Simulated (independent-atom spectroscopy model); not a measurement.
**BiPbIO₂: microprobe k-ratios**

Material: BiPbIO₂, density 8.291 g/cm³ (from a DFT-relaxed cell). k-ratios are calculated against notional pure-element standards by Monte Carlo with 8000 tracks; absorption is included, secondary fluorescence is not, and H to Be give no line. Absorption of lines under 1 keV comes from tables that are poor there, so their k-ratios are uncertain by tens of per cent; lines near an edge of the matrix are ill-defined too.

Input settings:

```yaml
task: "epma"
elements: ["Bi", "Pb", "I", "O"]
counts: [1, 1, 1, 2]
density: 8.291   # g/cm^3
beam_energy: 20.0   # keV
take_off_angle: 40   # deg
```

Beam 20 keV at normal incidence, take-off angle 40°.

```
 line  mass share (%)  k-ratio  k / mass fraction  escaping fraction  mean depth (nm)
Bi Mα            36.3    0.340               0.94               0.69              340
Pb Mα            36.0    0.330               0.92               0.67              340
 I Lα            22.1    0.179               0.81               0.68              320
 O Kα             5.6   0.0191               0.34               0.13              380
```

Run: 0.89 s of CPU time on 1 thread of Intel(R) Xeon(R) Processor @ 2.60GHz (shared host), peak memory 0.87 GiB. The time includes the standards where they had not yet been cached.
